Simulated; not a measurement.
## TePb, first-principles data

TePb:
```cif
data_PbTe
_chemical_formula_sum 'Pb1 Te1'
_space_group_name_H-M_alt 'P 1'
_space_group_IT_number 1
_cell_length_a 5.18708
_cell_length_b 5.18708
_cell_length_c 5.18708
_cell_angle_alpha 60.000
_cell_angle_beta 60.000
_cell_angle_gamma 60.000
loop_
_space_group_symop_operation_xyz
  'x, y, z'
loop_
_atom_site_label
_atom_site_type_symbol
_atom_site_fract_x
_atom_site_fract_y
_atom_site_fract_z
_atom_site_occupancy
Pb1 Pb 0.00000 0.00000 0.00000 1
Te1 Te 0.25000 0.25000 0.25000 1
```

Space group F-43m (No. 216), zinc blende; conventional cell a = b = c = 7.3356 Å, α = β = γ = 90.00°.

Method: PBE (plane waves, PAW). The cell and atoms are relaxed at this level. Other levels are named where they apply.

Cell and energy:

- Volume per atom = 49.34 Å³
- Density = 5.63 g/cm³
- Formation energy from the elements (no fitted shifts) = -0.22 eV/atom

Electronic structure:

- Band gap = 0.64 eV (indirect)
- Valence-band maximum = at W
- Conduction-band minimum = at X (3 equivalent valleys)
- Smallest direct gap on the standard path = 1.20 eV
- Electron effective mass = 0.37, 0.37, 2.4 mₑ (principal values)
- Hole effective mass = 0.47 mₑ (isotropic)
- Gap with spin–orbit coupling = about 0.29 eV on the mesh and path

Mechanics:

- Bulk modulus (Birch–Murnaghan fit) = 24.4 GPa
- Pressure derivative B′ = 4.2

The start of the workflow was typed in or built on a structure type; neither database checked (COD, Materials Project) lists it. It is not the phase usual at ambient conditions (space group No. 225). Symmetry was held in the PBE relaxation; whether a distortion lowers the energy is not shown. The references are the lowest solids computed at this level, not always the standard phases. Scalar-relativistic: spin–orbit coupling is off unless named, which matters more the heavier the elements.

Potentials: the earlier of the program's two PAW sets.
